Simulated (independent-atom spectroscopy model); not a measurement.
Calculated thin-foil intensities (RBEB ionisation, xraylib yields and rates) for an ideal detector. Only a fixed set of main lines is modelled (Kα, Kβ; from Sc Lℓ, Lη, Lα, Lβ1-4,6,15, Lγ1-3; from Gd Mα and Mβ, which are rough), and Siegbahn partners within 80 eV are merged at their weighted mean. Lines under 0.5 % are left out. Conditions: 200 keV beam, spectrum up to 40 keV.

Problem. Which composition gives this spectrum?

```tsv
energy (keV)	relative intensity
0.525	100.0
2.253	2.3
2.382	0.67
2.558	60.1
2.683	21.7
2.755	5.0
2.836	3.3
2.965	1.2
3.181	0.83
3.690	56.1
4.013	7.0
19.150	8.1
19.279	15.4
21.649	4.1
22.074	0.66
```

In this model the signal per atom, relative to the largest, is 0.476 for the peak at 0.525, 1.00 for the peak at 2.558, 0.934 for the peak at 3.690.

A. Ca₂Ru₂O₃
B. Ca₃Ru₂O₇
C. Ca₂RuO₄
D. Ca₂Ru₂O₇

Solution. D. Assignments: 0.525 O Kα1,2, 2.253 Ru Lℓ, 2.382 Ru Lη, 2.558 Ru Lα1,2, 2.683 Ru Lβ1, 2.755 Ru Lβ3,4, 2.836 Ru Lβ2,15, 2.965 Ru Lγ1, 3.181 Ru Lγ2,3, 3.690 Ca Kα1,2, 4.013 Ca Kβ1,3, 19.150 Ru Kα2, 19.279 Ru Kα1, 21.649 Ru Kβ1,3, 22.074 Ru Kβ2. Intensity over signal per atom gives O 100.0/0.476 ≈ 210, Ru 60.1/1.00 ≈ 60, Ca 56.1/0.934 ≈ 60, in the ratio 7 : 2 : 2.
